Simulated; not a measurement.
(001) slab cut from the bulk of LiNbO₃, 15 Å of vacuum:

```yaml
crystal:
  lattice:
    - [5.19520, 0.00000, 0.00000]
    - [-2.59760, 4.49917, 0.00000]
    - [0.00000, 0.00000, 26.66389]
  atoms:
    - { symbol: O, position: [0.69553, 0.04567, 0.28128] }
    - { symbol: O, position: [0.95433, 0.64985, 0.28128] }
    - { symbol: O, position: [0.35015, 0.30447, 0.28128] }
    - { symbol: Nb, position: [0.00000, 0.00000, 0.31090] }
    - { symbol: Nb, position: [0.66667, 0.33333, 0.33450] }
    - { symbol: O, position: [0.97114, 0.28766, 0.36412] }
    - { symbol: O, position: [0.71234, 0.68348, 0.36412] }
    - { symbol: O, position: [0.31652, 0.02886, 0.36412] }
    - { symbol: Li, position: [0.33333, 0.66667, 0.39890] }
    - { symbol: Li, position: [0.00000, 0.00000, 0.42380] }
    - { symbol: O, position: [0.36219, 0.37901, 0.45858] }
    - { symbol: O, position: [0.62099, 0.98319, 0.45858] }
    - { symbol: O, position: [0.01681, 0.63781, 0.45858] }
    - { symbol: Nb, position: [0.66667, 0.33333, 0.48820] }
    - { symbol: Nb, position: [0.33333, 0.66667, 0.51180] }
    - { symbol: O, position: [0.63781, 0.62099, 0.54142] }
    - { symbol: O, position: [0.37901, 0.01681, 0.54142] }
    - { symbol: O, position: [0.98319, 0.36219, 0.54142] }
    - { symbol: Li, position: [0.00000, 0.00000, 0.57620] }
    - { symbol: Li, position: [0.66667, 0.33333, 0.60110] }
    - { symbol: O, position: [0.02886, 0.71234, 0.63588] }
    - { symbol: O, position: [0.28766, 0.31652, 0.63588] }
    - { symbol: O, position: [0.68348, 0.97114, 0.63588] }
    - { symbol: Nb, position: [0.33333, 0.66667, 0.66550] }
    - { symbol: Nb, position: [0.00000, 0.00000, 0.68910] }
    - { symbol: O, position: [0.30447, 0.95433, 0.71872] }
    - { symbol: O, position: [0.04567, 0.35015, 0.71872] }
    - { symbol: O, position: [0.64985, 0.69553, 0.71872] }
```

Theory: DFT PBEsol, scalar-relativistic, plane waves, PAW. Settings: cutoff 420 eV, Γ-centred mesh 6×6×1 on the computed 28-atom cell, Gaussian smearing of 0.05 eV; no spin polarisation. The cell repeats along c with a dipole correction in the vacuum.

This base run converges in 15 iterations with a largest force of 1.759 eV/Å and a work function of 9.03 eV on the top face.

One setting at a time is then changed, some of them on purpose to poor values; changes count from the base run, energies are extrapolated to zero smearing, atoms stay where they are, and risky runs are capped at 50 to 100 iterations. The slab isn't stoichiometric (Li2Nb3O9).

(1) What does each change do? k mesh 6×6×3; dipole ramp at c = 0.759; mixing β = 0.02; k mesh 2×2×1; k mesh 1×1×1; dipole correction along a; no dipole correction, vacuum of 8 Å; at most 2 SCF iterations.

Spin polarisation was left out, and a magnetic state may lie lower. 

Answers

(1)
```
                             change outcome SCF iterations  ΔE (meV/atom)  Δφ top (eV) largest force (eV/Å) largest change of a force (eV/Å)
                       k mesh 6×6×3                converged              15            0.0         0.00                 1.759                             0.000
           dipole ramp at c = 0.759  converged with warnings              26           +5.6                              1.810                             0.273
                    mixing β = 0.02                converged              16            0.0         0.00                 1.759                             0.000
                       k mesh 2×2×1                converged              20           +3.2        -0.03                 1.875                             0.115
                       k mesh 1×1×1                converged              22          -22.1        +0.13                 2.108                             0.805
          dipole correction along a converged with warnings              26           +3.6                              2.798                             2.258
no dipole correction, vacuum of 8 Å                converged              14            0.0                              1.759                             0.000
           at most 2 SCF iterations not converged               2
```

The ramp of the dipole correction has to lie in the vacuum; near the atoms its field pushes on them.

The reference crystal is a form of LiNbO3, which isn't its usual structure.

Cost: 9 runs of about 15 core-minutes in all, on Intel Xeon Platinum 8259CL (Skylake/Cascade Lake) (shared hosts).